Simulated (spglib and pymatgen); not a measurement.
## Zn(GaSe₂)₂: a form to analyse

Zn(GaSe2)2: tetragonal, a = 5.5615 Å, b = 5.5615 Å, c = 10.9532 Å, α = 90.00°, β = 90.00°, γ = 90.00°.

Problem. Give the spacings of the planes (-1 1 2) and (0 2 -1) and the angle between them.

Solution. d(-1 1 2) = 3.194 Å, d(0 2 -1) = 2.695 Å, angle between normals 65.6°; both lie in the zone [-5 -1 -2].

Problem. Give the spacings of the planes (-2 3 1) and (221) and the angle between them.

Solution. d(-2 3 1) = 1.527 Å, d(221) = 1.935 Å, angle between normals 77.5°; both lie in the zone [1 4 -10].

Problem. Give the spacings of the planes (-2 0 3) and (-1 3 3) and the angle between them.

Solution. d(-2 0 3) = 2.212 Å, d(-1 3 3) = 1.584 Å, angle between normals 60.7°; both lie in the zone [-3 1 -2].

Structure: Materials Project mp-15776, relaxed with DFT. (spglib and pymatgen; tolerance 0.01 Å.)
